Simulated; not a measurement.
AgI:
Space group Fm-3m (No. 225); a = b = c = 5.985 Å, α = β = γ = 90.00°

```tsv
atom	site	symmetry	x	y	z
Ag	4a	m-3m	0.0000	0.0000	0.0000
I	4b	m-3m	0.5000	0.5000	0.5000
```
(The calculation used a cell of 2 atoms; values per cell refer to that cell.)

Relaxed with PBEsol.

### Question
Give the optical modes at the zone centre with their infrared activity from DFPT, the unnamed program at the PBEsol level (PAW).

### Answer
Transverse frequencies, without the LO–TO term; a row sums one degenerate level.

```
ω (cm⁻¹)  degeneracy  IR ((D/Å)²/amu)  activity  symmetry
--------  ----------  ---------------  --------  --------
67                 3             3.24        IR       T1u
```

### Question
How high does the top mode go among those that the LO–TO term moves?

### Answer
98 cm⁻¹ for q along x.

This is a known high-pressure phase of the composition, computed here at zero pressure and temperature. The PBEsol relaxation kept the symmetry of its start; phonons show weakly imaginary modes. No spin polarisation was allowed. Scalar-relativistic: spin–orbit coupling is off unless named, which matters more the heavier the elements.

Potentials: the earlier of the program's two PAW sets. The files were generated under PBE; for other functionals the program regenerates the frozen cores, and for LDA and PBEsol the local potential too.
